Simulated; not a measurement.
MgCO₃:
```xyz
10
Lattice="2.3433 1.3529 5.0756 -2.3433 1.3529 5.0756 0.0000 -2.7059 5.0756" Properties=species:S:1:pos:R:3 pbc="T T T"
Mg     0.0000     0.0000     0.0000
Mg     0.0000     0.0000     7.6134
C      0.0000     0.0000     3.8067
C      0.0000     0.0000    11.4200
O     -1.6964     0.2325     8.8823
O      1.6964    -0.2325     6.3445
O      0.6469    -1.5854     8.8823
O     -0.6469     1.5854     6.3445
O      1.0495     1.3529     8.8823
O     -1.0495    -1.3529     6.3445
```

Relaxed with PBE. Special points in fractions of this cell's reciprocal vectors: Γ (0.000, 0.000, 0.000); T (0.500, 0.500, 0.500); H2 (0.786, 0.214, 0.500); H0 (0.500, -0.214, 0.214); L (0.500, 0.000, 0.000); S0 (0.357, -0.357, 0.000); S2 (0.643, 0.000, 0.357); F (0.500, 0.000, 0.500).

Problem. List the band energies nearest the valence-band maximum at these points for PBE in a plane-wave PAW code.

Solution. In eV from the valence-band maximum; about four levels below and three above (degenerate sets whole), none deeper than 8.9 eV; points with the same levels are listed once.

```
k                           below                above
--  -----------------------------  -------------------
Γ   -1.40 -1.40 -0.86 -0.46 -0.46       5.40 5.76 5.98
T         -0.97 -0.97 -0.97 -0.97  5.11 5.11 8.30 8.30
H2        -1.00 -1.00 -0.05 -0.05  5.87 5.87 9.29 9.29
L         -1.08 -1.08 -0.11 -0.11  5.74 5.74 8.84 8.84
S0        -1.13 -0.91 -0.03 -0.01       5.87 5.91 9.07
F         -1.24 -0.78 -0.18 -0.10       5.73 6.04 8.63
```

Space group R-3c. The first step of the workflow began from a Materials Project structure, measured or hypothetical; the Crystallography Open Database files this formula in space group No. 167, but the cells were not matched. Its standing as an ambient phase is unchecked. Symmetry was held in the PBE relaxation; its stability against distortions is not shown here.

Potentials: the later of the program's two PAW sets.
